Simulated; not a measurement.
Simulated. Plane-wave DFT: natural occupations of the f shells on orthogonalised atomic orbitals at the end of the run, rising, by spin; atoms or cell relaxed as the task says.

```
cell
1.0
     6.5343    0.0000    0.0000
     0.0000    6.5343    0.0000
     0.0000    0.0000    6.5343
Eu Rh Si
3 3 9
Direct
  0.2592 0.6314 0.9770
  0.8100 0.8301 0.7491
  0.1606 0.5726 0.4778
  0.5320 0.0370 0.4257
  0.0461 0.2539 0.7508
  0.8083 0.5089 0.1982
  0.8197 0.2552 0.4664
  0.0615 0.2320 0.1314
  0.4739 0.3436 0.2461
  0.5658 0.6667 0.4110
  0.5389 0.0096 0.0427
  0.1393 0.0324 0.4527
  0.7148 0.3473 0.8848
  0.4137 0.2011 0.7282
  0.8633 0.8807 0.2311
```

Starting moments (μB): Eu number 1 7.38, Eu number 2 7.3, Eu number 3 7.21; others 0.

- cell charge: 0 e
- spin: collinear
- scf start: searched state
- lower state search: off
- functional: PBE
- wave cutoff: 420 eV
- k mesh: 2, 2, 2
- k shift: 0, 0, 0 mesh steps
- gaussian smearing: 0.05 eV
- task: single point

Results:

```tsv
shell atom	shell element	shell spin	shell occupation 1 (e)	shell occupation 2 (e)	shell occupation 3 (e)	shell occupation 4 (e)	shell occupation 5 (e)	shell occupation 6 (e)	shell occupation 7 (e)
1	Eu	up	0.95	0.96	0.96	0.98	0.98	0.98	0.99
1	Eu	down	0	0	0	0	0.01	0.01	0.01
2	Eu	up	0.93	0.95	0.96	0.97	0.98	0.98	0.99
2	Eu	down	0	0	0.01	0.01	0.01	0.01	0.01
3	Eu	up	0.92	0.94	0.95	0.96	0.97	0.97	0.98
3	Eu	down	0.01	0.01	0.01	0.01	0.01	0.01	0.01
```

Caveats: 4f shell without a U, which puts 4f levels too near the Fermi level; occupations loosely converged; open f or d shells may hold a state above the lowest.

Wall times: PBE single point (15 atoms), 29 s; PBE cell relaxation (2 runs, 5 to 15 atoms), 56 to 69 s each. They ran on 8 threads of Arm Neoverse V2. Launch command: `dft run input.yaml --threads 8 --pin off --max-ram 14336MiB --backend cpu --events-out ev --progress --plain --runs-dir out`. The times give a sense of scale, and aren't a controlled comparison. The hosts were shared, so the times are rough. The program was a development build.
